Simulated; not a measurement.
An unnamed-code run. Input:

Unnamed-code input:
```yaml
crystal:
  lattice:
    - [3.8026239086, 0.0, 0.0]
    - [-1.9013119543, 3.2931689059, 0.0]
    - [0.0, 0.0, 6.8095121624]
  atoms:
    - { symbol: Zr, position: [0.0, 0.0, 0.0] }
    - { symbol: Se, position: [0.3333333333, 0.6666666667, 0.2320639056] }
    - { symbol: Se, position: [0.6666666667, 0.3333333333, 0.7679360944] }
kpoints:
  mp_grid: { grid: [8, 8, 4] }
basis: { xc_grid: 2 }
hamiltonian:
  xc: pbe
  pseudopotentials: { kind: paw }
scf:
  occupations: { method: gaussian, width: 0.01 }
relax:
  f_tol: 0.01
  max_steps: 60
  cell: { stress_tol: 0.008 }
output: { eigenvalues: true }
```

Output (shortened):

```
Relaxation: its limit of steps is 60 (relax.max_steps)
Pseudopotentials: kind: paw
Pseudopotential: Zr, paw, valence charge 12
Pseudopotential: Se, paw, valence charge 16
Functional definition: PBE
Crystal: 3 atoms, lattice volume = 85.273 Å³
Basis set: ecut = 420 eV, 1643 PW (Γ), exchange–correlation on 54×54×96 points (8 copies of the dense FFT grid, shifted against one another)
Bands: 27, of which v1, the nominal top of the filled ones, is band 22 counted from 1 (21 counted from 0)
Symmetry: 12 space group operations
Space group: P-3m1 (ITA 164), of the structure as read, at distance tolerance 4.4e-5 Å
k-points: 35 of 256
Initial wavefunctions: pseudopotential atomic-orbital guess
Eigensolver: davidson
Functional: x = pbe(κ = 0.804, μ = 0.2195149727645171), c = pbe(β = 0.06672455060314922)
all-band conjugate gradients solve this SCF's bands
SCF 1 converged in 6 iterations: F = -15126.070687 eV  dr2 = 3.53e-8
relax step   1: F+E_penalty+E_count = -15126.07068706 eV  Δ(F+E_penalty+E_count) = +0.000e0 eV  max|allowed force component| = 4.247e-3 eV/Å  Δτ_max = 0.0000 Å  P = -0.006 GPa  Ω = 85.273 Å³  (6 SCF iters, dr2 threshold 1.00e-7 eV, accepted)
density extrapolation: transplant  |δρ|_rms = 3.047e-2 e/Å³  SAD shift = 1.163e-2 e/Å³
Crystal: 3 atoms, lattice volume = 85.182 Å³
Initial density: handed on by an earlier stage of this run
Initial wavefunctions: those handed on with the density
SCF 2 converged in 6 iterations: F = -15126.070688 eV  dr2 = 5.05e-9
relax step   2: F+E_penalty+E_count = -15126.07068812 eV  Δ(F+E_penalty+E_count) = -1.061e-6 eV  max|allowed force component| = 1.575e-2 eV/Å  Δτ_max = 0.0021 Å  P = -0.001 GPa  Ω = 85.182 Å³  energy of the carried Pulay correction = +8.241e-6 eV  (6 SCF …
density extrapolation: transplant  |δρ|_rms = 3.047e-2 e/Å³  SAD shift = 1.102e-2 e/Å³
Crystal: 3 atoms, lattice volume = 85.264 Å³
SCF 3 converged in 9 iterations: F = -15126.070717 eV  dr2 = 6.82e-13
relax step   3: F+E_penalty+E_count = -15126.07071727 eV  Δ(F+E_penalty+E_count) = -3.022e-5 eV  max|allowed force component| = 1.406e-4 eV/Å  Δτ_max = 0.0001 Å  P = +0.004 GPa  Ω = 85.264 Å³  energy of the carried Pulay correction = +8.357e-7 eV  (9 SCF iters, accepted)
density extrapolation: transplant  |δρ|_rms = 3.047e-2 e/Å³  SAD shift = 1.006e-2 e/Å³
Crystal: 3 atoms, lattice volume = 85.350 Å³
SCF 4 converged in 6 iterations: F = -15126.070743 eV  dr2 = 2.06e-9
relax step   4: F+E_penalty+E_count = -15126.07074317 eV  Δ(F+E_penalty+E_count) = -2.590e-5 eV  max|allowed force component| = 2.645e-3 eV/Å  Δτ_max = 0.0018 Å  P = +0.017 GPa  Ω = 85.350 Å³  energy of the carried Pulay correction = -6.623e-6 eV  (6 SCF …
density extrapolation: transplant  |δρ|_rms = 3.045e-2 e/Å³  SAD shift = 3.343e-2 e/Å³
Crystal: 3 atoms, lattice volume = 85.765 Å³
Basis set: ecut = 420 eV, 1667 PW (Γ), exchange–correlation on 54×54×96 points (8 copies of the dense FFT grid, shifted against one another)
SCF 5 converged in 8 iterations: F = -15126.070751 eV  dr2 = 7.53e-11
relax step   5: F+E_penalty+E_count = -15126.07075084 eV  Δ(F+E_penalty+E_count) = -7.661e-6 eV  max|allowed force component| = 1.197e-2 eV/Å  Δτ_max = 0.0060 Å  P = -0.058 GPa  Ω = 85.765 Å³  energy of the carried Pulay correction = -4.320e-5 eV  (8 SCF …
density extrapolation: transplant  |δρ|_rms = 3.038e-2 e/Å³  SAD shift = 2.443e-2 e/Å³
Crystal: 3 atoms, lattice volume = 85.927 Å³
Basis set: ecut = 420 eV, 1691 PW (Γ), exchange–correlation on 54×54×96 points (8 copies of the dense FFT grid, shifted against one another)
SCF 6 converged in 7 iterations: F = -15126.070773 eV  dr2 = 2.12e-10
relax step   6: F+E_penalty+E_count = -15126.07077290 eV  Δ(F+E_penalty+E_count) = -2.206e-5 eV  max|allowed force component| = 3.605e-4 eV/Å  Δτ_max = 0.0045 Å  P = +0.003 GPa  Ω = 85.927 Å³  energy of the carried Pulay correction = -5.739e-5 eV  (7 SCF …
density extrapolation: transplant  |δρ|_rms = 3.035e-2 e/Å³  SAD shift = 1.079e-2 e/Å³
Crystal: 3 atoms, lattice volume = 86.034 Å³
SCF 7 converged in 7 iterations: F = -15126.070769 eV  dr2 = 6.63e-11
relax step   7: F+E_penalty+E_count = -15126.07076928 eV  Δ(F+E_penalty+E_count) = +3.623e-6 eV  max|allowed force component| = 1.077e-4 eV/Å  Δτ_max = 0.0020 Å  P = +0.002 GPa  Ω = 86.034 Å³  energy of the carried Pulay correction = -6.673e-5 eV  (7 SCF …
density extrapolation: transplant  |δρ|_rms = 3.034e-2 e/Å³  SAD shift = 1.612e-2 e/Å³
Crystal: 3 atoms, lattice volume = 86.194 Å³
SCF 8 converged in 10 iterations: F = -15126.070759 eV  dr2 = 6.15e-14
relax step   8: F+E_penalty+E_count = -15126.07075860 eV  Δ(F+E_penalty+E_count) = +1.067e-5 eV  max|allowed force component| = 8.170e-5 eV/Å  Δτ_max = 0.0029 Å  P = +0.000 GPa  Ω = 86.194 Å³  energy of the carried Pulay correction = -8.076e-5 eV  (10 SCF iters, accepted)
Crystal: 3 atoms, lattice volume = 86.194 Å³
Initial wavefunctions: pseudopotential atomic-orbital guess (no wavefunctions were taken with the density)
SCF 9 converged in 8 iterations: F = -15126.070843 eV  dr2 = 7.12e-13
relax step   9: F+E_penalty+E_count = -15126.07084304 eV  Δ(F+E_penalty+E_count) = -8.443e-5 eV  max|allowed force component| = 4.061e-5 eV/Å  Δτ_max = 0.0000 Å  P = +0.001 GPa  Ω = 86.194 Å³  stress off target by 1.39e-3 GPa  SCF on the basis re-selected at …
SCF converged after 8 iterations
Free energy (F): -15126.070843 eV
Harris-Foulkes:  -15126.070843 eV  (|F-HF|=5.46e-12)
Internal energy: -15126.070843 eV  (E = F + TS)
E sigma→0 (E₀):  -15126.070843 eV
Fermi energy:    7.395044 eV
--- Per-component energies (eV) ---
  E_band       = -960.780100
  E_kinetic    = 569.060847
  E_local      = -6582.518876  (includes V_loc(G=0)·N_el)
  E_nonlocal   = -1114.097491
  E_hartree    = 3097.556939
  E_xc         = -370.684867
  E_vxc        = -387.939306  (∫ρ·V_xc dr)
  E_paw        = -6775.294062  (= ΣΔE_a)
  E_vpaw       = 359.602043  (= ΣTr[D̂ρ^β])
  E_aug_tail   = -0.001170  (compensation charges beyond the density's cutoff)
  E_ewald      = -3950.092163
  E_smearing   =  0.000000  (= −TS)
  E_closure    =  0.000000  (closes the sum)
  Σ components = -15126.070843   (vs F -15126.070843, Δ=0.00e0)
--- Forces (eV/Å), atoms counted from 1 ---
  atom   1  Zr     0.00000000     0.00000000     0.00000000
  atom   2  Se     0.00000000     0.00000000     0.00004061
  atom   3  Se     0.00000000     0.00000000    -0.00004061
  max |Σ_I F_I| component: 2.31e-18 eV/Å
--- Stress (GPa, compression-positive) ---
        0.000259       0.000000       0.000000
        0.000000       0.000259       0.000000
        0.000000       0.000000       0.001389
  P = ⅓ Tr σ = 0.0006 GPa (0.006 kbar)
  The stress holds the Pulay correction. Without it, at fixed plane waves, as pw.x and ABINIT print it: P = -0.0134 GPa
  The stress includes an estimate of the error left by incomplete SCF convergence (largest component  0.0000 GPa; it does not cover the PAW one-centre terms).
--- Band table (eV; the first three rows and the last of 35) ---
  k-point 0: bands = ["-42.2874", "-39.6127", "-39.6127", "-39.6125", "-39.6125", "-39.6062", "-39.6062", "-39.6061", "-39.6060", "-39.6060", "-39.6059", "-20.3201", "-20.2156", "-20.2156", "-5.7719", "-4.8040", "2.9074", "4.6813", "4.6813", "6.6813", …
  k-point 1: bands = ["-42.2874", "-39.6127", "-39.6127", "-39.6125", "-39.6125", "-39.6062", "-39.6062", "-39.6060", "-39.6060", "-39.6060", "-39.6059", "-20.3201", "-20.2156", "-20.2156", "-5.7344", "-4.8595", "3.1318", "4.6873", "4.6873", "6.0925", …
  k-point 2: bands = ["-42.2874", "-39.6127", "-39.6127", "-39.6125", "-39.6125", "-39.6062", "-39.6062", "-39.6060", "-39.6060", "-39.6060", "-39.6059", "-20.3202", "-20.2156", "-20.2156", "-5.6920", "-4.9196", "3.4250", "4.6933", "4.6933", "5.5323", …
  k-point 34: bands = ["-42.2768", "-39.6126", "-39.6125", "-39.6124", "-39.6099", "-39.6061", "-39.6060", "-39.6059", "-39.6058", "-39.6056", "-39.6055", "-20.3582", "-20.3097", "-20.2734", "-4.7745", "-4.6563", "3.3599", "3.7589", "4.3076", "4.9201", …
  band table: 27 of 27 bands, residual norms ≤ 1.0e-3 eV
--- Relaxed structure (8 steps of the walk, 7 accepted, 1 SCFs on fresh bases) ---
  F+E_penalty+E_count = -15126.07084304 eV   max|allowed force component| = 4.061e-5 eV/Å   (the final SCF, on the basis selected at the relaxed cell)
to start a new deck from the relaxed geometry:
  cell:  # Å, volume = 86.1943 Å³
    - [3.800573614221311, 0.0, 1.5974660948567101e-18]
    - [-1.9002868071106556, 3.291393298868494, -7.987330474283215e-19]
    - [2.860647033045582e-18, 0.0, 6.890482960810831]
  atoms:
    - { symbol: Zr, position: [0.0, 0.0, 0.0] }
    - { symbol: Se, position: [0.3333333333333333, 0.6666666666666666, 0.2295568867302192] }
    - { symbol: Se, position: [0.6666666666666666, 0.3333333333333333, 0.7704431132697807] }
```

Cost: around 30 core-seconds (rough) on shared cores.

The cell was relaxed with PBE under the symmetry of its start. The run is not spin-polarised. A crystal of weakly bound layers computed without a dispersion correction: the cell and the soft elastic constants depend strongly on that. Scalar-relativistic: spin–orbit coupling is off unless named, which matters more the heavier the elements.

Potentials: the later of the program's two PAW sets.

The unnamed code is a plane-wave DFT program.
